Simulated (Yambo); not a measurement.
Yambo run on a free-standing MoS2 bilayer (symmetry P-3m1, slab cell 28.4 Å high). The wavefunctions come from this Quantum ESPRESSO step (PBE, PseudoDojo standard norm-conserving files, scalar-relativistic):

```
&CONTROL
  calculation = 'nscf'
  pseudo_dir = './pseudo'
  outdir = './out'
/
&SYSTEM
  ibrav = 0
  nat = 6
  ntyp = 2
  ecutwfc = 80.0
  ecutrho = 320.0
  occupations = 'fixed'
  force_symmorphic = .true.
  nbnd = 173
  assume_isolated = '2D'
/
&ELECTRONS
  conv_thr = 6.000000000000001e-09
  diago_full_acc = .true.
  diago_thr_init = 1e-08
/
ATOMIC_SPECIES
S 32.0600 S.upf
Mo 95.9500 Mo.upf
CELL_PARAMETERS angstrom
  3.155476409023   0.000000000000   0.000000000000
 -1.577738204511   2.732722731256   0.000000000000
  0.000000000000   0.000000000000  28.400000000000
ATOMIC_POSITIONS crystal
S   0.666666667000   0.333333333000  -0.162148445700
S   0.666666667000   0.333333333000  -0.051914489400
S   0.333333333667   0.666666666333   0.051914489400
S   0.333333333667   0.666666666333   0.162148445700
Mo   0.000000000333   0.000000000000  -0.106947924300
Mo   0.000000000333   0.000000000000   0.106947924300
K_POINTS automatic
6 6 1 0 0 0
```

Yambo input:

```
rim_cut
gw0
dyson
el_el_corr
HF_and_locXC
ppa
em1d
rim_w
RandQpts= 1000000
RandGvec= 2 Ry
CUTGeo= "slab z"
EXXRLvcs= 80 Ry
VXCRLvcs= 320 Ry
Chimod= "HARTREE"
% BndsRnXp
 3 | 172 |
%
NGsBlkXp= 6 Ry
% LongDrXp
 1.0 | 1.0 | 0.0 |
%
RandGvecW= 1000 mRy
PPAPntXp= 27.2114 eV
% GbndRnge
 1 | 172 |
%
GTermKind= "BG"
DysSolver= "n"
ExtendOut
% QPkrange
 1 | 1 | 26 | 27 |
 4 | 4 | 26 | 27 |
 7 | 7 | 26 | 27 |
%
```

k points by index: 1 = Γ, 4 = M, 7 = K.

The o-*.qp file then holds:

```
#    K-point    Band    Eo [eV]    E [eV]    E-Eo [eV]    Vxc [eV]    Vnlxc [eV]    Sc|Eo [eV]    Sc|E [eV]    dSc/dw|Eo [eV]    Re(Z)    Im(Z)
#
    1    26    0.000000    0.084286    0.084286    -15.98665    -16.75366    0.880706    0.851293    -9.515484    0.740899    -0.003122
    1    27    2.250956    2.803692    0.552736    -15.58401    -11.16503    -3.672631    -3.866243    -9.526153    0.740683    -0.003241
    4    26    -1.035654    -1.088460    -0.052806    -14.65666    -16.10902    1.381375    1.399550    -9.327657    0.744708    -0.003104
    4    27    1.809072    2.593151    0.784079    -18.65094    -13.65293    -3.928666    -4.213926    -9.895599    0.733308    -0.003289
    7    26    -0.513033    -0.357809    0.155224    -16.37485    -16.81994    0.654543    0.600313    -9.516366    0.740882    -0.003063
    7    27    1.242780    1.928221    0.685442    -17.64361    -13.45770    -3.256798    -3.500466    -9.669267    0.737809    -0.003210
```
(The two width columns are left out.) Convergence of these settings isn't established.

Spin-orbit coupling is not included.

Geometry relaxed with PBE+D3(BJ).
